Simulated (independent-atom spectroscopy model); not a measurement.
**Neutron scattering length density of In₂Si₂O₇**

Material: In₂Si₂O₇, density 5.052 g/cm³ (from a cell in the Crystallography Open Database). Calculated from tabulated bound coherent scattering lengths (real part) and cross sections, with absorption scaled as 1/v; nuclear scattering only. The compound holds a resonant absorber, so the scattering length and the 1/v rule are uncertain.

Input settings:

```yaml
task: "neutron"
elements: ["In", "Si", "O"]
counts: [2, 2, 7]
density: 5.052   # g/cm^3
wavelength: 1.798   # A
hydrogen: "none present"
```

Wavelength 1.798 Å.

- Scattering length density: 4.36 × 10⁻⁶ Å⁻²
- Critical q: 0.0148 Å⁻¹
- Absorption coefficient: 2.97 cm⁻¹
- Incoherent coefficient: 0.00832 cm⁻¹
- N × coherent cross section (no crystal structure): 0.291 cm⁻¹
- 1/e length, absorption and incoherent: 3.36 mm
- X-ray scattering length density at Cu Kα (rₑNΣf₁, Henke): 39.5 × 10⁻⁶ Å⁻²
